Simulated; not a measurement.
Relaxation of Cd3SnO4

Level of theory: DFT PBE+D3(BJ), scalar-relativistic, plane waves, PAW. (420 eV cutoff, 6×6×6 k-mesh, Gaussian smearing of 0.10 eV, no spin polarisation)

What was changed: 6 of 8 Sn sites taken by Cd, cell and atoms relaxed.

Command:

```bash
dft run input.yaml --threads 2 --pin off --max-ram 5120MiB --backend cpu --events-out ev --progress --plain --runs-dir out
```

Input:

```yaml
crystal:
  lattice:
    - [0.0, -6.1194659607, 0.0]
    - [5.8310852032, 0.0, 0.0]
    - [0.0, 0.0, 6.9790862564]
  atoms:
    - { symbol: Cd, position: [0.437720575, 0.5, -0.0167715303] }
    - { symbol: Cd, position: [0.937720575, 0.0, -0.0167715303] }
    - { symbol: Cd, position: [0.562279425, 0.5, 0.4832284697] }
    - { symbol: Cd, position: [0.062279425, 0.0, 0.4832284697] }
    - { symbol: Sn, position: [0.0622837489, 0.5, 0.2737725998] }
    - { symbol: Cd, position: [0.5622837489, 0.0, 0.2737725998] }
    - { symbol: Sn, position: [0.9377162511, 0.5, 0.7737725998] }
    - { symbol: Cd, position: [0.4377162511, 0.0, 0.7737725998] }
    - { symbol: O, position: [0.8193754405, 0.2499988705, 0.3784994653] }
    - { symbol: O, position: [0.3193754405, 0.7499988705, 0.3784994653] }
    - { symbol: O, position: [0.1806245595, 0.7500011295, 0.8784994653] }
    - { symbol: O, position: [0.6806245595, 0.2500011295, 0.8784994653] }
    - { symbol: O, position: [0.8193754405, 0.7500011295, 0.3784994653] }
    - { symbol: O, position: [0.3193754405, 0.2500011295, 0.3784994653] }
    - { symbol: O, position: [0.1806245595, 0.2499988705, 0.8784994653] }
    - { symbol: O, position: [0.6806245595, 0.7499988705, 0.8784994653] }
basis:
  ecutwfc: 420
kpoints:
  mp_grid: { grid: [6, 6, 6] }
hamiltonian:
  xc: pbe
  dispersion: d3bj
scf:
  occupations: { method: gaussian, width: 0.1 }
output:
  forces: true
  stress: true
  eigenvalues: true
relax:
  adjacent_minimum: "off"
  f_tol: 0.015
  max_steps: 60
  cell: { stress_tol: 0.15 }
```

F is the free energy. Steps run on the plane waves of an earlier cell, but the last one, and at times one on the way, on a freshly chosen basis, so a repeated geometry can differ a little in energy.

Steps:

```csv
step,F − F(1) (eV),largest force component (eV/Å),V (Å³/atom),P (GPa)
1,0.0000,0.477,15.565,1.95
2,-0.2759,0.799,15.980,-0.98
3,-0.5063,0.368,16.189,-1.12
4,-0.9232,0.272,16.143,-0.26
5,-1.0776,0.294,16.130,-0.98
6,-1.1639,0.156,15.651,0.68
7,-1.1801,0.062,15.705,-0.15
8,-1.1876,0.026,15.631,-0.02
9,-1.1895,0.023,15.601,0.02
10,-1.1900,0.035,15.591,-0.09
11,-1.1915,0.015,15.571,-0.01
12,-1.2113,0.014,15.571,0.11
13,-1.2113,0.052,15.730,0.01
14,-1.2062,0.063,15.844,0.10
15,-1.2046,0.046,15.877,-0.05
16,-1.2071,0.014,15.848,0.00
17,-1.2235,0.014,15.848,0.02
```

Relaxed structure:

```cif
data_structure
_symmetry_space_group_name_H-M 'P 1'
_symmetry_Int_Tables_number 1
_cell_length_a 5.8573
_cell_length_b 5.7701
_cell_length_c 7.5025
_cell_angle_alpha 90.000
_cell_angle_beta 90.000
_cell_angle_gamma 90.000
_cell_volume 253.57
loop_
_atom_site_label
_atom_site_type_symbol
_atom_site_fract_x
_atom_site_fract_y
_atom_site_fract_z
_atom_site_occupancy
Cd1 Cd 0.36917 0.50000 0.97329 1
Cd2 Cd 0.93406 0.00000 0.01417 1
Cd3 Cd 0.63083 0.50000 0.47329 1
Cd4 Cd 0.06594 0.00000 0.51417 1
Sn1 Sn 0.13239 0.50000 0.27964 1
Cd5 Cd 0.56807 0.00000 0.27879 1
Sn2 Sn 0.86761 0.50000 0.77964 1
Cd6 Cd 0.43193 0.00000 0.77879 1
O1 O 0.87779 0.24391 0.31983 1
O2 O 0.34453 0.74705 0.42123 1
O3 O 0.12221 0.75609 0.81983 1
O4 O 0.65547 0.25295 0.92123 1
O5 O 0.87779 0.75609 0.31983 1
O6 O 0.34453 0.25295 0.42123 1
O7 O 0.12221 0.24391 0.81983 1
O8 O 0.65547 0.74705 0.92123 1
```

Symmetry: Pmc2_1, No. 26, orthorhombic system. Conventional cell: a = 5.770 Å, b = 5.857 Å, c = 7.502 Å, α = 90.00°, β = 90.00°, γ = 90.00°. Around Cd (site symmetry m) lie 4 O at 2.24 to 2.37 Å. Around Cd (site symmetry m) lie 4 O at 2.30 to 2.31 Å. Around Sn (site symmetry m) lie 4 O at 2.12 to 2.17 Å. Around Cd (site symmetry m) lie 4 O at 2.23 to 2.32 Å. O (site symmetry 1) has 1 Sn at 2.12 Å and 3 Cd at 2.31 to 2.37 Å as nearest neighbours. O (site symmetry 1) is surrounded by 1 Sn at 2.17 Å and 3 Cd at 2.23 to 2.30 Å.

The run converged. The run took 8 min on 2 threads of AMD EPYC 9R45 96-Core Processor (Zen 5), with other jobs on the host, peak memory 1.6 GiB.